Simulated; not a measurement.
Relaxed structure of CH3I on the (100) surface of TaN, one molecule per 34.2 Å² (the molecule's atoms stand last):

```
CELL_PARAMETERS angstrom
5.79554 0.00000 0.00000
0.00000 5.90037 0.00000
0.00000 0.00000 26.46331
ATOMIC_POSITIONS crystal
N 0.00000 0.75000 0.30231
N 0.00000 0.25000 0.30231
N 0.50000 0.75000 0.30231
N 0.50000 0.25000 0.30231
Ta 0.25000 0.00000 0.33449
Ta 0.25000 0.50000 0.33449
Ta 0.75000 0.00000 0.33449
Ta 0.75000 0.50000 0.33449
N 0.00000 0.50000 0.39885
N 0.00000 0.00000 0.39885
N 0.50000 0.50000 0.39885
N 0.50000 0.00000 0.39885
Ta 0.24979 0.75016 0.43185
Ta 0.25020 0.25017 0.43197
Ta 0.75035 0.75006 0.43167
Ta 0.74959 0.24969 0.43202
N 0.99939 0.25051 0.49569
N 0.00003 0.75062 0.49625
N 0.50050 0.25023 0.49704
N 0.50168 0.75210 0.49647
Ta 0.24950 0.50232 0.52706
Ta 0.24917 0.00314 0.53004
Ta 0.75330 0.49896 0.52943
Ta 0.74786 0.99706 0.52729
C 0.74165 0.99917 0.66728
I 0.98308 0.23399 0.61093
H 0.65804 0.86843 0.64455
H 0.86829 0.93581 0.69448
H 0.62291 0.12447 0.68313
```

The calculation used DFT PBE, scalar-relativistic, plane waves, PAW. Settings: cutoff 420 eV, Γ-centred mesh 3×3×1 on the computed 29-atom cell, Gaussian smearing of 0.10 eV; no spin polarisation. The cell repeats along c with a dipole correction in the vacuum.

The slab and the molecular layer are also computed alone at these places.

(1) How does the adsorption energy per molecule split into interaction and deformation?

(2) How much charge moves across the plane at z = 15.10 Å, midway between slab and molecule?

Answers

(1) E_ads = -1.322 eV: interaction of the rigid parts -1.723 eV, deformation of the slab +0.015 eV, deformation of the molecule with its lateral interactions +0.386 eV.

(2) About 0.09 electrons a cell move down to the slab; half the integral of |Δρ| is 0.85 e.

The reference crystal is a form of TaN, which isn't its usual structure.

Cost: 6 runs of about 79 core-minutes in all, on Intel Xeon Platinum 8259CL (Skylake/Cascade Lake) (shared hosts).